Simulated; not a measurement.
# NaPt₃O₄, first-principles data

NaPt3O4:
```cif
data_Na2O8Pt6
_chemical_formula_sum 'Na2 Pt6 O8'
_space_group_name_H-M_alt 'Pm-3n'
_space_group_IT_number 223
_space_group_name_Hall '-P 4n 2 3'
_cell_length_a 5.67995
_cell_length_b 5.67995
_cell_length_c 5.67995
_cell_angle_alpha 90.000
_cell_angle_beta 90.000
_cell_angle_gamma 90.000
loop_
_atom_site_label
_atom_site_type_symbol
_atom_site_symmetry_multiplicity
_atom_site_Wyckoff_symbol
_atom_site_fract_x
_atom_site_fract_y
_atom_site_fract_z
_atom_site_occupancy
Na1 Na 2 a 0.00000 0.00000 0.00000 1
Pt1 Pt 6 c 0.00000 0.50000 0.25000 1
O1 O 8 e 0.25000 0.25000 0.25000 1
```

Space group Pm-3n (No. 223); conventional cell a = b = c = 5.6800 Å, α = β = γ = 90.00°.

Method: PBEsol in a plane-wave PAW code. Structure relaxed to zero pressure with the same functional. Other levels are named where they apply.

**Cell and energy**

```
Quantity                                                      Result
-----------------------------------------------------  -------------
Volume per atom                                             11.45 Å³
Density                                                  12.18 g/cm³
Formation energy from the elements (no fitted shifts)  -0.77 eV/atom
```

**Electronic structure**

```
Item                                                                         Value
------------------------------------  --------------------------------------------
Electronic character                                             metallic (no gap)
Density of states at the Fermi level  0.20 states/eV per atom (mean over ±0.08 eV)
Gap with spin–orbit coupling                                       none (metallic)
```

**Mechanics**

```
Item                                                                          Result
--------------------------------------------  --------------------------------------
Bulk modulus (Birch–Murnaghan fit)                                           219 GPa
Pressure derivative B′                                                           5.0
Elastic constants (relaxed ions, GPa)               C11 = 323, C12 = 166, C44 = 67.6
Mechanical stability                          stable (all eigenvalues of C positive)
Hill bulk and shear moduli                                          218 and 71.6 GPa
Young's modulus                                                              194 GPa
Poisson's ratio                                                                 0.35
Debye temperature from the elastic constants                                   360 K
```

**Phonons**

```
Item                                            Value
-----------------------------  ----------------------
Highest zone-centre frequency                653 cm⁻¹
Zone-centre stability          no imaginary mode at Γ
```

The workflow started from a Materials Project entry (that database holds measured and hypothetical structures alike); the Crystallography Open Database files this formula in space group No. 223, but the cells were not matched. Its standing as an ambient phase is unchecked. Symmetry was held in the PBEsol relaxation. No spin polarisation was allowed. As this level gives no gap, shear constants depend on the k-mesh and smearing (Fermi–Dirac, 0.1 eV here). As this level gives no gap, phonon frequencies hold no LO–TO term and depend on the k-mesh and smearing (Fermi–Dirac, 0.1 eV here). The references are the lowest solids computed at this level, not always the standard phases (solids in place of the gases). Scalar-relativistic: spin–orbit coupling is off unless named, which matters more the heavier the elements.

Potentials: the earlier of the program's two PAW sets. The files were generated under PBE; for other functionals the program regenerates the frozen cores, and for LDA and PBEsol the local potential too.
